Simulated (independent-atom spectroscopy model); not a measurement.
Model calculation of the angle-resolved photoelectron peak ratio of a uniform film on a substrate, with effective attenuation lengths from TPP-2M inelastic mean free paths (nominal band gaps) corrected for elastic scattering by the single-scattering albedo, Dirac-Hartree-Slater cross sections, magic-angle geometry in the dipole approximation. Angles are from the surface normal. Film V (5.98 g/cm³) on MgO (3.58 g/cm³), photon energy 9251.7 eV, peaks V 1s (film) and Mg 1s (substrate).

Attenuation lengths: 4.94 nm for the film peak in the film, 9.52 nm for the substrate peak in the film and 12.8 nm in the substrate.

Problem. The model is R = R∞·[1 − exp(−d/(L_f cos θ))]/exp(−d/(L_s cos θ)), with L_f and L_s the lengths of the film and substrate peaks in the film, and R∞ = 5.954 the ratio of the two bulk signals. How thick is the film?

| emission angle (°) | film/substrate ratio |
| --- | --- |
| 0 | 19.2 |
| 10 | 19.6 |
| 20 | 21.1 |
| 30 | 24.0 |
| 40 | 29.6 |
| 45 | 34.3 |
| 50 | 41.4 |
| 55 | 52.8 |

Solution. d = 12 nm. At normal emission 1 − exp(−d/L_f) = 0.912 and exp(−d/L_s) = 0.284, which gives R ≈ 19.2.
